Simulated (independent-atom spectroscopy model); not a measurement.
## X-ray reflectivity of TiN / Ag / CdTe / InP

Model calculation of the specular X-ray reflectivity by Parratt recursion with Névot-Croce roughness and Henke factors; no beam divergence or background; θ is the grazing angle of incidence, not 2θ. Photon energy 6930.3 eV; layers from the top.

| layer | density (g/cm³) | thickness (nm) | roughness of its top (nm) |
| --- | --- | --- | --- |
| TiN | 4.92 | 5.86 | 0.19 |
| Ag | 9.81 | 29.6 | 0.53 |
| CdTe | 5.83 | 15.3 | 0.37 |
| InP | 4.81 | substrate | 0.16 |

(θ (°), log₁₀ R): (0.070, -0.01), (0.090, -0.02), (0.110, -0.02), (0.130, -0.03), (0.150, -0.03), (0.170, -0.04), (0.190, -0.04), (0.210, -0.05), (0.230, -0.05), (0.250, -0.06), (0.270, -0.07), (0.290, -0.08), (0.310, -0.09), (0.330, -0.10), (0.350, -0.11), (0.370, -0.13), (0.390, -0.16), (0.410, -0.19), (0.430, -0.23), (0.450, -0.31), (0.470, -0.43), (0.490, -0.66), (0.510, -1.06), (0.530, -1.40), (0.550, -1.68), (0.570, -2.26), (0.590, -3.17), (0.610, -3.87), (0.630, -2.81), (0.650, -2.26), (0.670, -2.02), (0.690, -2.01), (0.710, -2.21), (0.730, -2.47), (0.750, -2.28), (0.770, -1.98), (0.790, -1.87), (0.810, -1.94), (0.830, -2.16), (0.850, -2.38)

The reflectivity stays below one half from 0.45° on. Away from its ends the grid shows 2 minima deeper than 0.02 in log₁₀ R, and log₁₀ R is -2.4 at 0.85°.
